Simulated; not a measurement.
Unnamed-code input:

Unnamed-code input:
```yaml
crystal:
  lattice:
    - [2.7362641293, 0.0, 0.0]
    - [-1.3681320646, 2.3696742474, 0.0]
    - [0.0, 0.0, 4.3228673192]
  atoms:
    - { symbol: Os, position: [0.3333333333, 0.6666666667, 0.75] }
    - { symbol: Os, position: [0.6666666667, 0.3333333333, 0.25] }
kpoints:
  mp_grid: { grid: [17, 17, 10] }
  band_path:
    path:
      - [[0.0, 0.0, 0.0], [0.5, 0.0, 0.0], [0.3333333333, 0.3333333333, 0.0], [0.0, 0.0, 0.0], [0.0, 0.0, 0.5], [0.5, 0.0, 0.5], [0.3333333333, 0.3333333333, 0.5], [0.0, 0.0, 0.5]]  # Γ-M-K-Γ-A-L-H-A
      - [[0.5, 0.0, 0.5], [0.5, 0.0, 0.0]]  # L-M
      - [[0.3333333333, 0.3333333333, 0.5], [0.3333333333, 0.3333333333, 0.0]]  # H-K
    npoints: 12
basis: { xc_grid: 2 }
hamiltonian:
  xc: pbe
  dispersion: d3bj
  pseudopotentials: { paw: { folder: ./paw }, kind: paw }
scf:
  n_extra_bands: 8
  convergence: { dr2_threshold: 0.0000000001 }
  occupations: { method: gaussian, width: 0.1 }
checkpoint: { write: metal.run }
output:
  forces: true
  stress: true
  eigenvalues: true
  cutoff_correction: 700 eV
  dos:
    e_range: [-15.0, 12.0]
    de: 0.05
    nscf_kmesh: { grid: [26, 26, 14] }
    projected: { site_lists: { cell: [Os] } }
```

Output (shortened):

```
Pseudopotentials: kind: paw
Pseudopotential: Os, paw, valence charge 16
Functional definition: PBE
Crystal: 2 atoms, lattice volume = 28.030 Å³
Basis set: ecut = 420 eV, 537 PW (Γ), exchange–correlation on 40×40×60 points (8 copies of the dense FFT grid, shifted against one another)
Bands: 24, of which v1, the nominal top of the filled ones, is band 16 counted from 1 (15 counted from 0)
Symmetry: 24 space group operations
Space group: P63/mmc (ITA 194), of the structure as read, at distance tolerance 3.0e-5 Å
k-points: 198 of 2890
Initial density: superposition of atomic densities (chi_scale 0.1, normalization cell)
Initial wavefunctions: pseudopotential atomic-orbital guess
Eigensolver: davidson
Functional: x = pbe(κ = 0.804, μ = 0.2195149727645171), c = pbe(β = 0.06672455060314922)
SCF iter   1: F=—  HF=-22773.440408 eV  |F-HF|=—  |Δ(HF+E_count)|=         —  Δρ=6.04e-2  dr2=8.73e-1  ethr=3.10e-3  ⟨swp⟩=5.1  Hψ=20925  notcnv=0  defer=46
all-band conjugate gradients solve this SCF's bands
preconditioner: auto → none
SCF iter   2: F=—  HF=-22773.235390 eV  |F-HF|=—  |Δ(HF+E_count)|=   2.05e-1  Δρ=3.64e-2  dr2=3.07e-1  ethr=2.73e-3  ⟨swp⟩=2.0  Hψ=7235  notcnv=0  defer=463
SCF iter   3: F=—  HF=-22773.137437 eV  |F-HF|=—  |Δ(HF+E_count)|=   9.80e-2  Δρ=2.04e-3  dr2=6.87e-4  ethr=9.59e-4  ⟨swp⟩=2.1  Hψ=6738  notcnv=0  defer=589
SCF iter   4: F=—  HF=-22773.136947 eV  |F-HF|=—  |Δ(HF+E_count)|=   4.89e-4  Δρ=2.79e-4  dr2=7.58e-6  ethr=2.15e-6  ⟨swp⟩=2.1  Hψ=6841  notcnv=0  defer=588
SCF iter   5: F=—  HF=-22773.136958 eV  |F-HF|=—  |Δ(HF+E_count)|=   1.11e-5  Δρ=5.26e-5  dr2=4.70e-7  ethr=2.37e-8  ⟨swp⟩=2.4  Hψ=6818  notcnv=0  defer=588
SCF iter   6: F=—  HF=-22773.136959 eV  |F-HF|=—  |Δ(HF+E_count)|=   9.50e-7  Δρ=8.81e-6  dr2=1.34e-8  ethr=1.47e-9  ⟨swp⟩=2.4  Hψ=6713  notcnv=0  defer=588
SCF iter   7: F=—  HF=-22773.136959 eV  |F-HF|=—  |Δ(HF+E_count)|=   3.65e-9  Δρ=1.64e-6  dr2=2.24e-10  ethr=4.19e-11  ⟨swp⟩=2.7  Hψ=7360  notcnv=0  defer=588
SCF iter   8: F=-22773.136959 eV  HF=-22773.136959 eV  |F-HF|=7.28e-12  |Δ(HF+E_count)|=  1.78e-10  Δρ=2.83e-7  dr2=1.21e-11  ethr=1.00e-12  ⟨swp⟩=8.8  Hψ=18615  notcnv=0
SCF 1 converged in 8 iterations: F = -22773.136959 eV  dr2 = 1.21e-11
NSCF: frozen V_eff on 111 k-points
NSCF: frozen V_eff on 560 k-points
SCF converged after 8 iterations
Free energy (F): -22773.136959 eV
Harris-Foulkes:  -22773.136959 eV  (|F-HF|=7.28e-12)
Internal energy: -22773.130039 eV  (E = F + TS)
E sigma→0 (E₀):  -22773.133499 eV
Entropy (-TS):   -0.006920 eV (-3.460 meV/atom)
Estimated correction to a cutoff of 700 eV: -0.005010 eV
Fermi energy:    26.006459 eV
--- Per-component energies (eV) ---
  E_band       = -131.909761
  E_kinetic    = 984.647147
  E_local      = -1825.553536  (includes V_loc(G=0)·N_el)
  E_nonlocal   = 392.033126
  E_hartree    = 654.721625
  E_xc         = -468.221495
  E_vxc        = -493.129713  (∫ρ·V_xc dr)
  E_paw        = -18094.282021  (= ΣΔE_a)
  E_vpaw       = -499.351065  (= ΣTr[D̂ρ^β])
  E_aug_tail   = 0.000875  (compensation charges beyond the density's cutoff)
  E_ewald      = -4415.168979
  E_disp       = -1.306781  (pairwise vdW)
  E_smearing   = -0.006920  (= −TS)
  E_closure    = 0.000000  (closes the sum)
  Σ components = -22773.136959   (vs F -22773.136959, Δ=0.00e0)
  [band-id]    e_kinetic+e_local+e_nonlocal+2·e_hartree+e_vxc+e_vpaw+e_augmentation_tail = -131.909917   (vs E_band -131.909761, Δ=-1.56e-4)
--- Forces (eV/Å), atoms counted from 1 ---
  atom   1  Os     0.00000000     0.00000000     0.00000000
  atom   2  Os     0.00000000     0.00000000     0.00000000
  max |Σ_I F_I| component: 3.70e-17 eV/Å
--- Stress (GPa, compression-positive) ---
       -0.003425       0.000000       0.000000
        0.000000      -0.003425       0.000000
        0.000000       0.000000      -0.001283
  P = ⅓ Tr σ = -0.0027 GPa (-0.027 kbar)
  The stress holds the Pulay correction. Without it, at fixed plane waves, as pw.x and ABINIT print it: P = -0.1317 GPa
  The stress includes an estimate of the error left by incomplete SCF convergence (largest component 0.0004 GPa).
--- Band table (eV; the first three rows and the last of 198) ---
  k-point 0: bands = ["-60.7032", "-60.5879", "-20.6612", "-19.7352", "-19.7352", "-19.5578", "-19.5578", "-19.4977", "15.0085", "18.1598", "22.8959", "22.8959", "23.1576", "23.7375", "23.7375", "24.3941", "24.3941", "25.9685", "27.6439", "27.6439", "34.9485", "39.2588", "41.6880", "42.9387"]
  k-point 1: bands = ["-60.7004", "-60.5908", "-20.6344", "-19.7309", "-19.7309", "-19.5622", "-19.5622", "-19.5280", "15.1343", "18.1769", "22.8155", "22.8155", "23.0841", "23.6546", "23.6546", "24.5864", "24.5864", "25.5539", "27.6618", "27.6618", "35.5218", "38.9798", "42.2718", "42.5050"]
  k-point 2: bands = ["-60.6922", "-60.5990", "-20.5561", "-19.7184", "-19.7184", "-19.6153", "-19.5749", "-19.5749", "15.5000", "18.2055", "22.6737", "22.6737", "22.8847", "23.4401", "23.4401", "24.5889", "25.0542", "25.0542", "27.6700", "27.6700", "36.9785", "38.5882", "41.5715", "43.5010"]
  k-point 197: bands = ["-60.5813", "-60.5813", "-20.4339", "-20.4339", "-20.1515", "-20.1515", "-19.7075", "-19.7075", "20.0175", "20.0175", "21.0750", "21.0750", "22.5054", "22.5054", "24.6083", "24.6083", "27.6278", "27.6278", "33.9425", "33.9425", "35.3490", "35.3490", "37.5534", "37.5534"]
  band table: 24 of 24 bands, residual norms ≤ 1.0e-3 eV
```

Cost: about 26 core-seconds (a rough figure) on shared cores.

Space group P6_3/mmc (hcp (Mg type)). Symmetry was held in the PBE+D3(BJ) relaxation. No spin polarisation was allowed. The pairwise dispersion correction was not fitted to metals. Axis ratios of metals converge slowly with the k-mesh, so a and c are less sure than the volume. Spin–orbit coupling is left out wherever it is not named.

Potentials: the earlier of the program's two PAW sets.

The unnamed code is a plane-wave DFT program.
